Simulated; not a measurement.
Data:

LiTaO$_{3}$ (space group P4/mbm)

```cif
data_Li2O6Ta2
_chemical_formula_sum 'Li2 Ta2 O6'
_space_group_name_H-M_alt 'P4/mbm'
_space_group_IT_number 127
_space_group_name_Hall '-P 4 2ab'
_cell_length_a 5.36922
_cell_length_b 5.36922
_cell_length_c 3.91485
_cell_angle_alpha 90.000
_cell_angle_beta 90.000
_cell_angle_gamma 90.000
loop_
_atom_site_label
_atom_site_type_symbol
_atom_site_symmetry_multiplicity
_atom_site_Wyckoff_symbol
_atom_site_fract_x
_atom_site_fract_y
_atom_site_fract_z
_atom_site_occupancy
Li1 Li 2 c 0.00000 0.50000 0.50000 1
Ta1 Ta 2 a 0.00000 0.00000 0.00000 1
O1 O 2 b 0.50000 0.50000 0.50000 1
O2 O 4 g 0.32270 0.17730 0.00000 1
```

This relaxed cell (volume V₀) is scaled evenly in all directions, its shape held. The atoms relax within the cell's symmetry.

These are PBEsol (plane waves to 420 eV, PAW, scalar-relativistic) values and carry that method's errors. k mesh 6×6×9 (Γ-centred), Fermi-Dirac smearing 0.05 eV. Energies are smeared free energies. Compression counts positive. With the shape held, the modulus is that of even scaling; a crystal free to change shape is softer. LiTaO3 is run without spin polarisation. LiTaO3 was relaxed with its symmetry unable to fall. Spin-orbit coupling is left out, though Ta is heavy. This structure of LiTaO3 comes from the Materials Project and wasn't matched to a measured cell, so whether it has been observed is unchecked; the measured ambient cells at hand have space group No. 161. ΔE is measured from the relaxed starting cell.

The scan covers V/V₀ from 0.840 to 1.160 in 11 points.

What is ΔE at V/V₀ = 0.840?

207.8 meV/atom.

What is ΔE at V/V₀ = 1.160?

107.6 meV/atom.

What pressure does the cell carry at V/V₀ = 0.840?

43.7 GPa.

(A scan under strain: stresses follow from slopes of the energy per volume, elastic moduli from its curvatures.)
